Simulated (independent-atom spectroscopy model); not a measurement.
## Electron backscattering and penetration of TbNi₂B₂C

Material: TbNi₂B₂C, density 7.828 g/cm³ (from a cell in the Crystallography Open Database). Monte Carlo simulation with 6000 electron tracks, free-atom Dirac elastic cross sections and the Joy-Luo stopping power; no straggling, secondaries or channelling.

Beam tilt 60° from the normal.

```
beam (keV)  backscatter coefficient  mean exit energy / beam energy  depth holding 99 % of tracks (nm)  median deposition depth (nm)  radius holding 90 % of exits (nm)
         2                     0.48                            0.72                                 30                           6.7                                 19
        10                     0.53                            0.78                                350                            88                                210
        50                     0.55                            0.80                               4900                          1300                               2800
```

Run: 1.6 s of CPU time on 1 thread of Intel(R) Xeon(R) Processor @ 2.60GHz (shared host), peak memory 0.87 GiB.
